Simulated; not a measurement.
Br (molecular I2 type) was relaxed and computed twice (plane waves, PAW), once with PBE+D3(BJ) and once with r²SCAN+D4.

```json
[
 {"": "cell", "run 1": "a = 6.905 Å, b = 4.205 Å, c = 8.705 Å, α = β = γ = 90.00°", "run 2": "a = 6.984 Å, b = 4.147 Å, c = 8.578 Å, α = 90.00°, β = 90.00°, γ = 90.00°"},
 {"": "gap (eV)", "run 1": "1.66", "run 2": "1.31"}
]
```

Which run used which functional?

Run 1 is r²SCAN+D4, run 2 is PBE+D3(BJ).

Gas or liquid at ambient conditions: Br, molecular I2 type. All cells were relaxed under the symmetry of their starts (and spin orders); stability against distortions was not tested throughout. Scalar-relativistic: spin–orbit coupling is off unless named, which matters more the heavier the elements.

Potentials: the later of the program's two PAW sets.

The program is a plane-wave DFT code.
